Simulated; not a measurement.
## ThZr3

Level of theory: DFT, PBEsol, scalar-relativistic, no spin polarisation; plane waves to 420 eV with PAW datasets, Γ-centred 12×12×4 mesh, 0.05 eV Gaussian smearing. The datasets are the program's generated set soft_2.

```yaml
crystal:
  lattice:
    - [3.25767, 0.00000, 0.00000]
    - [-1.62883, 2.82122, 0.00000]
    - [0.00000, 0.00000, 10.58122]
  atoms:
    - { symbol: Th, position: [0.00000, 0.00000, 0.00000] }
    - { symbol: Zr, position: [0.00000, 0.00000, 0.50000] }
    - { symbol: Zr, position: [0.66667, 0.33333, 0.26269] }
    - { symbol: Zr, position: [0.66667, 0.33333, 0.73731] }
```

The chain of runs began from a structure of the Materials Project database, expanded in volume; all values here are this work's own. Such entries can be computed or ordered models and not known phases.

Cell and atoms are those of this level's equilibrium.

The cell has space group P-6m2 (read at 0.01 Å). In it the stress is 0.04, 0.04, -0.09, 0.00, 0.00, 0.00 GPa, so the shape isn't fully relaxed, and the largest force component 0.000 eV/Å. Each change below starts from this cell, without further relaxation. Stress is in GPa, positive in compression, in the order xx, yy, zz, yz, xz, xy; energies are counted from the cell above and are free energies with the smearing's entropy, which match forces and stress in a metal.

Q: What happens when atom 1 (Th) is moved by 0.05 Å along z?

A: The energy changes by 6.7 meV per cell, and the force on it along the shift is -0.268 eV/Å (−F/u = 5.35 eV/Å²). Stress: 0.06, 0.06, 0.00, 0.00, 0.00, 0.00.
```tsv
atom	Fx (eV/Å)	Fy	Fz
Th1	0.000	0.000	-0.268
Zr2	0.000	0.000	0.062
Zr3	0.000	0.000	0.116
Zr4	0.000	0.000	0.090
```
In a harmonic crystal the energy would rise by −½F·u = ½ × 5.35 × 0.05² eV = 6.7 meV, which matches.

Q: What stress follows from an engineering strain of 1 % in yz, atoms carried along?

A: 0.04, 0.04, -0.08, -0.26, 0.00, 0.00 GPa; the energy changes by 0.8 meV per cell.
The change of the stress over the strain gives a clamped-atom stiffness of about 26 GPa for this component.

Spin–orbit coupling, which matters for such heavy elements, is left out.

Cost: 3 timed runs behind this (PBEsol single point; inputs of 4 atoms) took 9.2 to 37 s of wall time each, on 4 threads (processor not recorded). Launch command: `dft run input.yaml --threads 4 --pin off --max-ram 4096MiB --backend cpu --events-out ev --progress --plain --runs-dir out`. The program was a development build.
